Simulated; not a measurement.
**Energy landscape of Bi2Se3**

Relaxations of Bi2Se3 ended in 3 distinct structures. These are PBEsol-D3(BJ) (plane waves to 420 eV, PAW, scalar-relativistic) values and carry that method's errors.

```csv
#,space group,Pearson,type,E − E(lowest) (eV/atom),V (Å³/atom),"gap (eV, no SOC)"
1,R-3m,hR5,–,0.00,26.61,0.03
2,P-3m1,hP5,–,0.02,27.32,0.10
3,R-3m,hR5,–,0.05,29.15,0.39
```

R-3m, hR5 is the lowest of the structures calculated here.

Space group R-3m, hexagonal axes (No. 166); a = b = 4.081 Å, c = 27.666 Å, α = β = 90.00°, γ = 120.00°

| atom | site | symmetry | x | y | z |
|---|---|---|---|---|---|
| Bi | 6c | 3m | 0.0000 | 0.0000 | 0.4019 |
| Se | 3a | -3m | 0.0000 | 0.0000 | 0.0000 |
| Se | 6c | 3m | 0.0000 | 0.0000 | 0.2078 |
(The calculation used a cell of 5 atoms; values per cell refer to that cell.)

Each run could gain symmetry but not lose that of its start, so entries can be saddle points. Structure 1 is of the type measured for this composition. Structures 2 and 3 are hypothetical restackings of its five-atom layers; in structure 3, the Se atoms of neighbouring layers sit directly on top of each other. Energies are at zero temperature and pressure, without zero-point motion. No spin polarisation in the result. Spin-orbit coupling is missing; with elements this heavy it can move band edges by tenths of an eV or more.
